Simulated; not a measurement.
Input file for the program:

Input:
```yaml
crystal:
  lattice:
    - [3.5033040575, 0.0, 0.0]
    - [-1.7516520288, 3.033950311, 0.0]
    - [0.0, 0.0, 5.4672247067]
  atoms:
    - { symbol: Lu, position: [0.3333333333, 0.6666666667, 0.75] }
    - { symbol: Lu, position: [0.6666666667, 0.3333333333, 0.25] }
kpoints:
  mp_grid: { grid: [13, 13, 8] }
basis: { xc_grid: 2 }
hamiltonian:
  xc: pbe
  pseudopotentials: { kind: paw }
scf:
  occupations: { method: gaussian, width: 0.1 }
relax:
  f_tol: 0.01
  max_steps: 60
  cell: { stress_tol: 0.008 }
output: { eigenvalues: true }
```

Output (shortened):

```
Pseudopotential: Lu, paw, valence charge 25
Functional definition: PBE
Crystal: 2 atoms, lattice volume = 58.110 Å³
Basis set: ecut = 420 eV, 1105 PW (Γ), exchange–correlation on 48×48×80 points (8 copies of the dense FFT grid, shifted against one another)
Bands: 31, of which v1, the nominal top of the filled ones, is band 25 counted from 1 (24 counted from 0)
Symmetry: 24 space group operations
Space group: P63/mmc (ITA 194), of the structure as read, at distance tolerance 3.9e-5 Å
k-points: 105 of 1352
SCF iter   1: F=—  HF=-29464.866163 eV  |F-HF|=—  |Δ(HF+E_count)|=         —  Δρ=1.96e-3  dr2=1.64e-3  ethr=1.77e-3  ⟨swp⟩=5.2  Hψ=13944  notcnv=0
preconditioner: auto → Kerker (q_TF=auto, 2.661 Å⁻¹)
SCF iter   2: F=—  HF=-29464.860302 eV  |F-HF|=—  |Δ(HF+E_count)|=   5.86e-3  Δρ=1.83e-3  dr2=1.65e-3  ethr=3.29e-6  ⟨swp⟩=3.4  Hψ=9390  notcnv=0  defer=7
SCF iter   3: F=—  HF=-29464.858783 eV  |F-HF|=—  |Δ(HF+E_count)|=   1.52e-3  Δρ=9.60e-4  dr2=5.20e-4  ethr=3.29e-6  ⟨swp⟩=3.0  Hψ=7776  notcnv=0  defer=9
SCF iter   4: F=—  HF=-29464.858701 eV  |F-HF|=—  |Δ(HF+E_count)|=   8.15e-5  Δρ=4.14e-4  dr2=9.77e-5  ethr=1.04e-6  ⟨swp⟩=2.0  Hψ=5743  notcnv=0  defer=9
SCF iter   5: F=—  HF=-29464.858690 eV  |F-HF|=—  |Δ(HF+E_count)|=   1.06e-5  Δρ=7.96e-5  dr2=3.20e-6  ethr=1.95e-7  ⟨swp⟩=2.1  Hψ=5597  notcnv=0  defer=9
SCF iter   6: F=—  HF=-29464.858691 eV  |F-HF|=—  |Δ(HF+E_count)|=   9.98e-7  Δρ=1.47e-5  dr2=6.02e-8  ethr=2.00e-10  ⟨swp⟩=11.2  Hψ=25762  notcnv=0
SCF iter   7: F=—  HF=-29464.858691 eV  |F-HF|=—  |Δ(HF+E_count)|=   5.53e-7  Δρ=5.05e-6  dr2=7.57e-9  ethr=1.20e-10  ⟨swp⟩=6.9  Hψ=17377  notcnv=0
SCF iter   8: F=-29464.858691 eV  HF=-29464.858691 eV  |F-HF|=6.38e-8  |Δ(HF+E_count)|=   2.01e-7  Δρ=2.71e-6  dr2=1.20e-9  ethr=1.51e-11  ⟨swp⟩=7.3  Hψ=17452  notcnv=0
SCF 1 converged in 8 iterations: F = -29464.858691 eV  dr2 = 1.20e-9
relax step   1: F+E_penalty+E_count = -29464.85869052 eV  Δ(F+E_penalty+E_count) = +0.000e0 eV  max|allowed force component| = 1.180e-16 eV/Å  Δτ_max = 0.0000 Å  P = +0.036 GPa  Ω = 58.110 Å³  (8 SCF iters, dr2 threshold 1.00e-7 eV, accepted)
Crystal: 2 atoms, lattice volume = 58.161 Å³
iter 1 solved again at ethr=1.26e-8 eV; its pass at ethr=3.10e-3 eV (dr2=6.32e-6 eV) is discarded
SCF iter   1: F=—  HF=-29464.858737 eV  |F-HF|=—  |Δ(HF+E_count)|=         —  Δρ=6.03e-5  dr2=1.09e-6  ethr=1.26e-8  ⟨swp⟩=4.0  Hψ=23148  notcnv=0
preconditioner: auto → Kerker (q_TF=auto, 2.660 Å⁻¹)
SCF iter   2: F=—  HF=-29464.858739 eV  |F-HF|=—  |Δ(HF+E_count)|=   1.59e-6  Δρ=3.51e-5  dr2=4.56e-7  ethr=2.19e-9  ⟨swp⟩=2.8  Hψ=7081  notcnv=0
SCF iter   3: F=—  HF=-29464.858739 eV  |F-HF|=—  |Δ(HF+E_count)|=   2.62e-8  Δρ=2.48e-5  dr2=2.38e-7  ethr=9.12e-10  ⟨swp⟩=3.0  Hψ=7297  notcnv=0
SCF iter   4: F=-29464.858739 eV  HF=-29464.858739 eV  |F-HF|=3.72e-9  |Δ(HF+E_count)|=   1.60e-8  Δρ=5.21e-6  dr2=1.48e-8  ethr=4.75e-11  ⟨swp⟩=7.7  Hψ=22910  notcnv=0
SCF 2 converged in 4 iterations: F = -29464.858739 eV  dr2 = 1.48e-8
relax step   2: F+E_penalty+E_count = -29464.85873876 eV  Δ(F+E_penalty+E_count) = -4.824e-5 eV  max|allowed force component| = 6.476e-17 eV/Å  Δτ_max = 0.0000 Å  P = -0.009 GPa  Ω = 58.161 Å³  energy of the carried Pulay correction = -1.272e-5 eV  (4 SCF …
Crystal: 2 atoms, lattice volume = 58.145 Å³
iter 1 solved again at ethr=9.06e-10 eV; its pass at ethr=3.10e-3 eV (dr2=4.53e-7 eV) is discarded
SCF iter   1: F=—  HF=-29464.858743 eV  |F-HF|=—  |Δ(HF+E_count)|=         —  Δρ=1.78e-5  dr2=1.18e-7  ethr=9.06e-10  ⟨swp⟩=4.0  Hψ=22840  notcnv=0
preconditioner: auto → Kerker (q_TF=auto, 2.661 Å⁻¹)
SCF iter   2: F=—  HF=-29464.858745 eV  |F-HF|=—  |Δ(HF+E_count)|=   1.57e-6  Δρ=9.01e-6  dr2=4.02e-8  ethr=2.35e-10  ⟨swp⟩=2.8  Hψ=7036  notcnv=0
SCF iter   3: F=—  HF=-29464.858745 eV  |F-HF|=—  |Δ(HF+E_count)|=   2.48e-9  Δρ=7.17e-6  dr2=2.39e-8  ethr=8.04e-11  ⟨swp⟩=2.9  Hψ=7029  notcnv=0
SCF iter   4: F=—  HF=-29464.858745 eV  |F-HF|=—  |Δ(HF+E_count)|=   1.75e-9  Δρ=1.95e-6  dr2=2.20e-9  ethr=4.77e-11  ⟨swp⟩=2.0  Hψ=5871  notcnv=0
SCF iter   5: F=-29464.858745 eV  HF=-29464.858745 eV  |F-HF|=8.00e-11  |Δ(HF+E_count)|=  4.91e-10  Δρ=3.91e-7  dr2=4.25e-11  ethr=4.11e-12  ⟨swp⟩=7.1  Hψ=17806  notcnv=0
SCF 3 converged in 5 iterations: F = -29464.858745 eV  dr2 = 4.25e-11
relax step   3: F+E_penalty+E_count = -29464.85874496 eV  Δ(F+E_penalty+E_count) = -6.203e-6 eV  max|allowed force component| = 3.007e-17 eV/Å  Δτ_max = 0.0000 Å  P = +0.003 GPa  Ω = 58.145 Å³  energy of the carried Pulay correction = -8.333e-6 eV  (5 SCF …
Crystal: 2 atoms, lattice volume = 58.145 Å³
iter 1 solved again at ethr=3.05e-8 eV; its pass at ethr=3.10e-3 eV (dr2=1.52e-5 eV) is discarded
SCF iter   1: F=—  HF=-29464.858752 eV  |F-HF|=—  |Δ(HF+E_count)|=         —  Δρ=1.58e-5  dr2=3.11e-9  ethr=3.05e-8  ⟨swp⟩=6.3  Hψ=30789  notcnv=0
preconditioner: auto → Kerker (q_TF=auto, 2.661 Å⁻¹)
SCF iter   2: F=—  HF=-29464.858755 eV  |F-HF|=—  |Δ(HF+E_count)|=   3.37e-6  Δρ=8.06e-6  dr2=8.80e-10  ethr=6.22e-12  ⟨swp⟩=4.3  Hψ=10708  notcnv=0
SCF iter   3: F=—  HF=-29464.858755 eV  |F-HF|=—  |Δ(HF+E_count)|=   1.45e-7  Δρ=6.33e-7  dr2=5.49e-11  ethr=1.76e-12  ⟨swp⟩=2.0  Hψ=5816  notcnv=0
SCF iter   4: F=—  HF=-29464.858755 eV  |F-HF|=—  |Δ(HF+E_count)|=  3.89e-10  Δρ=1.99e-7  dr2=4.10e-12  ethr=1.10e-13 (applied; sched 1.00e-12)  ⟨swp⟩=3.1  Hψ=7297  notcnv=0
SCF iter   5: F=—  HF=-29464.858755 eV  |F-HF|=—  |Δ(HF+E_count)|=    0.00e0  Δρ=1.42e-7  dr2=3.31e-12  ethr=1.00e-12  ⟨swp⟩=9.9  Hψ=23523  notcnv=0
SCF iter   6: F=-29464.858755 eV  HF=-29464.858755 eV  |F-HF|=1.09e-11  |Δ(HF+E_count)|=  1.46e-11  Δρ=2.83e-8  dr2=2.08e-13  ethr=1.00e-12  ⟨swp⟩=5.9  Hψ=20978  notcnv=0
SCF 4 converged in 6 iterations: F = -29464.858755 eV  dr2 = 2.08e-13
relax step   4: F+E_penalty+E_count = -29464.85875536 eV  Δ(F+E_penalty+E_count) = -1.041e-5 eV  max|allowed force component| = 4.626e-17 eV/Å  Δτ_max = 0.0000 Å  P = +0.003 GPa  Ω = 58.145 Å³  stress off target by 3.95e-3 GPa  SCF on the basis re-selected at …
basis re-selected at this cell: Δ(F+E_penalty+E_count) = -1.041e-5 eV, ΔP = +0.000 GPa vs the last step
the relaxation is at rest under the 24 symmetry operations that the run kept from its start: a minimum is not shown …
SCF converged after 6 iterations
Stability not checked: this state was not tested for a lower state beside it, because too few of the mixer's solves of this state at the end of the SCF gave a …
Free energy (F): -29464.858755 eV
Harris-Foulkes:  -29464.858755 eV  (|F-HF|=1.09e-11)
Internal energy: -29464.841424 eV  (E = F + TS)
E sigma→0 (E₀):  -29464.850090 eV
Entropy (-TS):   -0.017331 eV (-8.665 meV/atom)
Fermi energy:    13.738653 eV
--- Per-component energies (eV) ---
  E_band       = -6.208133
  E_kinetic    = 835.742206
  E_local      = -13453.961711  (includes V_loc(G=0)·N_el)
  E_nonlocal   = 1153.191542
  E_hartree    = 5634.891663
  E_xc         = -435.490205
  E_vxc        = -515.388237  (∫ρ·V_xc dr)
  E_paw        = -14748.648715  (= ΣΔE_a)
  E_vpaw       = 704.424640  (= ΣTr[D̂ρ^β])
  E_aug_tail   = 0.000069  (compensation charges beyond the density's cutoff)
  E_ewald      = -8450.566273
  E_smearing   = -0.017331  (= −TS)
  E_closure    =  0.000000  (closes the sum)
  Σ components = -29464.858755   (vs F -29464.858755, Δ=0.00e0)
  [band-id]    e_kinetic+e_local+e_nonlocal+2·e_hartree+e_vxc+e_vpaw+e_augmentation_tail = -6.208165   (vs E_band -6.208133, Δ=-3.17e-5)
--- Forces (eV/Å), atoms counted from 1 ---
  atom   1  Lu     0.00000000     0.00000000     0.00000000
  atom   2  Lu     0.00000000     0.00000000     0.00000000
  max |Σ_I F_I| component: 1.85e-17 eV/Å
--- Stress (GPa, compression-positive) ---
        0.002606       0.000000       0.000000
        0.000000       0.002606       0.000000
        0.000000       0.000000       0.003946
  P = ⅓ Tr σ = 0.0031 GPa (0.031 kbar)
--- Band table (eV; the first three rows and the last of 105) ---
  k-point 0: bands = ["-42.4035", "-42.3669", "-13.3772", "-12.9462", "-12.9462", "-12.8592", "-12.8592", "-12.8240", "7.7133", "8.7905", "8.8006", "8.8094", "8.8310", "8.8310", "8.8366", "8.8366", "8.8481", "8.8481", "8.8565", "8.8809", "8.8809", "8.8998", …
  k-point 1: bands = ["-42.4021", "-42.3683", "-13.3573", "-12.9429", "-12.9429", "-12.8625", "-12.8625", "-12.8462", "7.8306", "8.7868", "8.8067", "8.8068", "8.8221", "8.8221", "8.8422", "8.8422", "8.8482", "8.8482", "8.8558", "8.8849", "8.8849", "8.8999", …
  k-point 2: bands = ["-42.3982", "-42.3723", "-13.3000", "-12.9335", "-12.9335", "-12.9091", "-12.8720", "-12.8720", "8.1726", "8.7835", "8.8000", "8.8147", "8.8147", "8.8174", "8.8310", "8.8310", "8.8530", "8.8631", "8.8631", "8.8905", "8.8905", "8.9004", …
  k-point 104: bands = ["-42.3676", "-42.3676", "-13.2660", "-13.2660", "-13.1204", "-13.1204", "-12.9188", "-12.9188", "8.8238", "8.8238", "8.8295", "8.8295", "8.8329", "8.8329", "8.8407", "8.8407", "8.8520", "8.8520", "8.8574", "8.8574", "8.8806", "8.8806", …
--- Relaxed structure (3 steps of the walk, 3 accepted, 1 SCFs on fresh bases) ---
  F+E_penalty+E_count = -29464.85875536 eV   max|allowed force component| = 4.626e-17 eV/Å   (the final SCF, on the basis selected at the relaxed cell)
  cell:  # Å, volume = 58.1446 Å³
    - [3.507091591450529, 2.8898651856934527e-11, 0.0]
    - [-1.7535457957502918, 3.037230411580505, 0.0]
    - [0.0, 0.0, 5.458640433009761]
  atoms:
    - { symbol: Lu, position: [0.3333333333333334, 0.6666666666666667, 0.75] }
    - { symbol: Lu, position: [0.6666666666666666, 0.33333333333333337, 0.25000000000000006] }
```

Cost: roughly 40 core-seconds on shared cores.

Space group P6_3/mmc (hcp (Mg type)). The PBE relaxation kept the symmetry of its start. Spin–orbit coupling is left out wherever it is not named.

Potentials: the later of the program's two PAW sets.

The program is a plane-wave DFT code.
